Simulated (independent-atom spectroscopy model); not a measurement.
# La₄ZnCuRh₂O₁₂: ion backscattering

Material: La₄ZnCuRh₂O₁₂, density 7.112 g/cm³ (from a DFT-relaxed cell). Calculated for a thin film: kinematic factor at the mean atomic weight, Rutherford cross section in the laboratory frame with L'Ecuyer screening, area = atoms × cross section. Energy loss, isotope splitting and nuclear resonances are left out, resolution is ideal, and atoms about as light as the ion give no peak.

Input settings:

```yaml
task: "rbs"
elements: ["La", "Zn", "Cu", "Rh", "O"]
counts: [4, 1, 1, 2, 12]
density: 7.112   # g/cm^3
ion: "He"
ion_energy: 2.0   # MeV
scattering_angle: 170   # deg
```

Conditions: 2 MeV ⁴He ions, scattering angle 170°.

```
energy (keV)  assignment  relative intensity  kinematic factor  cross section (b/sr)
         725           O                 5.3            0.3625                0.0741
        1557          Cu                 6.5            0.7785                  1.09
        1568          Zn                 6.9            0.7840                  1.17
        1714          Rh                31.2            0.8569                  2.64
        1784          La               100.0            0.8919                  4.22
```
